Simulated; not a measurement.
CaZrN2, ordered on the wurtzite lattice (P3m1) with 4 atoms a cell, relaxed with r2SCAN: 4 runs, each a calculation of independent-particle optics. The symmetry is P3m1 (No. 156, trigonal); conventional cell a = 3.700 Å, c = 5.668 Å, 16.80 Å³ an atom. Ca is surrounded by 4 N at 2.27–2.50 Å; Zr is surrounded by 4 N at 1.93–2.19 Å; N is surrounded by 3 Zr at 2.19 Å and 1 Ca at 2.50 Å; N is surrounded by 1 Zr at 1.93 Å and 3 Ca at 2.27 Å. All values are calculated for a non-magnetic cell, which may be hypothetical.

```yaml
crystal:
  lattice:
    - [3.69999, 0.00000, 0.00000]
    - [-1.84999, 3.20428, 0.00000]
    - [0.00000, 0.00000, 5.66846]
  atoms:
    - { symbol: Ca, position: [0.33333, 0.66667, 0.97927] }
    - { symbol: Zr, position: [0.66667, 0.33333, 0.50515] }
    - { symbol: N, position: [0.33333, 0.66667, 0.42051] }
    - { symbol: N, position: [0.66667, 0.33333, 0.84506] }
```

On meshes this coarse, single peaks can be features of the mesh. No local fields, no excitons; the zone sum runs over the cells of the mesh, and ε∞ includes the bands left out of the spectrum. Up to four peaks are listed, those above 15 % of the tallest and inside the complete range; the four can differ from row to row. Rows marked drawn have settings drawn at random (some not listed).

```tsv
functional	k mesh	broadening (eV)	scissors (eV)	range (eV)	settings	direct gap on the mesh before scissors (eV)	ε∞ xx	ε∞ yy	ε∞ zz	complete up to (eV)	tallest peaks of mean ε₂ (eV)
PBE	6×6×4	0.1	0.00	0–14	chosen	2.06	6.30	6.30	7.46	14.0	3.90 5.20 5.80 7.60
r2SCAN	6×6×4	0.1	0.00	0–14	chosen	2.37	5.67	5.67	6.70	14.0	4.30 5.40 5.60 6.20
PBE	6×6×4	0.1	1.00 (to HSE06)	0–14	chosen	2.06	5.50	5.50	6.46	14.0	4.90 6.20 6.80 8.60
PBEsol	6×6×4	0.4	0.60	0.5–6	drawn	2.01	5.90	5.90	6.96	6.0	4.60 5.75
```

The runs are scalar-relativistic, without spin-orbit coupling.

Cost: 4 timed runs behind this (inputs of 4 atoms) took 12 to 50 s of wall time each, on 4 threads of Arm Neoverse V1. Launch command: `dft run input.yaml --threads 4 --pin off --max-ram 3686MiB --backend cpu --events-out ev --progress --plain --runs-dir out`. The hosts were shared, and the program was a development build.
